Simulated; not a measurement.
With plane-wave PAW r²SCAN, Ce in the nearly fcc (Cu type) structure (R-3m) relaxes to a = 3.298 Å, c = 8.054 Å. Ce has 12 nearest neighbours from 3.29 Å (cuboctahedral).

Electronic character: metallic (no gap).

The cell lies within 0.08 Å of space group Fm-3m (fcc (Cu type)), so the lower symmetry may be a remainder of the relaxation. The cell keeps a stress of up to 0.3 GPa. The cell was relaxed with r²SCAN under the symmetry of its start. The run is not spin-polarised. The 4f shell is in the valence. No Hubbard U is applied. Axis ratios of metals converge slowly with the k-mesh, so a and c are less sure than the volume. Spin–orbit coupling is left out wherever it is not named.

Potentials: the later of the program's two PAW sets.
